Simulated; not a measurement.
Hf2CF2:
```
CELL_PARAMETERS angstrom
      3.27453     0.00000     0.00000
     -1.63726     2.83582     0.00000
      0.00000     0.00000    37.00000
ATOMIC_POSITIONS crystal
  F  0.33333 0.66667 0.43102
  Hf 0.66667 0.33333 0.46756
  C  0.00000 0.00000 0.50000
  Hf 0.33333 0.66667 0.53244
  F  0.66667 0.33333 0.56898
```
The layer is periodic in x and y and isolated along z.

In-plane strain on the PBE-relaxed layer, atoms relaxed; PBE in a plane-wave PAW code. Strained cells keep their symmetry and size, so buckling under compression is not allowed; words on stability below refer to the unstrained layer.

| strain x / y (%) | ΔE (meV/atom) | tension xx (N/m) | tension yy (N/m) | thickness (Å) | work function (eV) |
|---|---|---|---|---|---|
| -4 / -4 | 43.7 | -9.06 | -9.06 | 5.32 | 3.93 |
| -2 / -2 | 11.0 | -4.91 | -4.91 | 5.19 | 3.73 |
| -1 / 0 | 1.1 | -1.82 | -0.55 | 5.12 | 3.68 |
| 0 / 0 | 0.0 | 0.01 | 0.01 | 5.10 | 3.66 |
| 1 / 0 | 1.1 | 1.80 | 0.51 | 5.08 | 3.65 |
| 2 / 2 | 10.7 | 4.43 | 4.43 | 5.03 | 3.63 |
| 4 / 4 | 41.2 | 8.24 | 8.24 | 4.95 | 3.62 |

Space group P-3m1 (M2XT2 MXene (fcc sites)-type). The layer was typed in or built on a layer type; whether it exists free-standing was not checked. The cell was relaxed with PBE under the symmetry of its start; its stability against distortions is not shown here. No spin polarisation was allowed. Scalar-relativistic: spin–orbit coupling is off unless named, which matters more the heavier the elements.

Potentials: the later of the program's two PAW sets.
